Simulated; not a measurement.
Ge (A15 (β-W type), Pm-3n) at seven volumes, the unnamed program at the LDA level (PAW), scaled uniformly. One row is withheld.

```json
[
 {"V (Å³/atom)": "16.758", "P (GPa)": "8.53"},
 {"V (Å³/atom)": "17.311", "P (GPa)": "5.17"},
 {"V (Å³/atom)": "17.863", "P (GPa)": "?"},
 {"V (Å³/atom)": "18.416", "P (GPa)": "0.00"},
 {"V (Å³/atom)": "18.968", "P (GPa)": "-2.00"},
 {"V (Å³/atom)": "19.521", "P (GPa)": "-3.70"},
 {"V (Å³/atom)": "20.073", "P (GPa)": "-5.16"}
]
```

Question: Fit the shown pressures and predict the withheld one.

Answer: Third-order Birch–Murnaghan: P = (3/2)B₀(x^(7/2) − x^(5/2))[1 + (3/4)(B′ − 4)(x − 1)] with x = (V₀/V)^(2/3). Least squares on the six rows gives V₀ = 18.416 Å³/atom, B₀ = 72.74 GPa, B′ = 4.57. At V = 17.863, x = 1.0205 and P = 2.38 GPa. The run itself gave 2.31 GPa.

The cell is a constructed one: a structure type filled with these elements; neither database checked (COD, Materials Project) lists it. It is not the phase usual at ambient conditions (space group No. 227). The LDA relaxation kept the symmetry of its start. At this level the phase is dynamically unstable (imaginary phonons).

Potentials: the earlier of the program's two PAW sets. The files were generated under PBE; for other functionals the program regenerates the frozen cores, and for LDA and PBEsol the local potential too.
